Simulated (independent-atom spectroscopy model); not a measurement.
**X-ray reflectivity of GaN / Al₂O₃**

Simulated: specular X-ray reflectivity by Parratt recursion with Névot-Croce roughness and Henke factors; no beam divergence or background; θ is the grazing angle of incidence, not 2θ. Photon energy 8047.8 eV; layers from the top.

```tsv
layer	density (g/cm³)	thickness (nm)	roughness of its top (nm)
GaN	5.55	6.07	0.22
Al₂O₃	3.95	substrate	0.67
```

(θ (°), log₁₀ R): (0.100, -0.01), (0.150, -0.01), (0.200, -0.02), (0.250, -0.03), (0.300, -0.37), (0.350, -0.80), (0.400, -1.09), (0.450, -1.35), (0.500, -1.60), (0.550, -1.85), (0.600, -2.10), (0.650, -2.34), (0.700, -2.57), (0.750, -2.76), (0.800, -2.90), (0.850, -2.99), (0.900, -3.05), (0.950, -3.09), (1.000, -3.14), (1.050, -3.19), (1.100, -3.26), (1.150, -3.34), (1.200, -3.44), (1.250, -3.55), (1.300, -3.66), (1.350, -3.77), (1.400, -3.88), (1.450, -3.97), (1.500, -4.03), (1.550, -4.09), (1.600, -4.12), (1.650, -4.16), (1.700, -4.19), (1.750, -4.24), (1.800, -4.28), (1.850, -4.34), (1.900, -4.40), (1.950, -4.47), (2.000, -4.53), (2.050, -4.60)

The reflectivity stays below one half from 0.3° on. Away from its ends the grid shows no minima deeper than 0.02 in log₁₀ R, and log₁₀ R is -4.6 at 2.05°.
